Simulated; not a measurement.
Consider the following.

FeS2:
```xyz
6
Lattice="4.4150 0.0000 0.0000 0.0000 5.4178 0.0000 0.0000 0.0000 3.4005" Properties=species:S:1:pos:R:3 pbc="T T T"
Fe     0.0000     0.0000     0.0000
Fe     2.2075     2.7089     1.7003
S      0.8520     2.0762     0.0000
S      3.0595     0.6327     1.7003
S      1.3555     4.7851     1.7003
S      3.5630     3.3416     0.0000
```

This is the HSE06-relaxed structure. x, y and z are the axes in which the lattice vectors are written.

### Question
All from HSE06 in a plane-wave PAW code, unless another level is named. Give the band gap.

### Answer
2.57 eV (indirect).

### Question
Predict the smallest direct gap on the standard path.

### Answer
3.20 eV.

### Question
And the conduction-band minimum?

### Answer
on the Y–Γ line, 33 % of the way from Y (k = 0.000, 0.333, 0.000 in fractions of the reciprocal vectors) (2 equivalent valleys).

### Question
Next, the valence-band maximum?

### Answer
on the Γ–X line, 86 % of the way from Γ (k = 0.432, 0.000, 0.000 in fractions of the reciprocal vectors).

Space group Pnnm. Symmetry was held in the HSE06 relaxation. The workflow began spin-polarised and lost its moments. The hybrid was solved on a coarse mesh, the path and, where they were found, the r²SCAN edge points; its band edges are the extreme levels among these.

Potentials: the later of the program's two PAW sets.
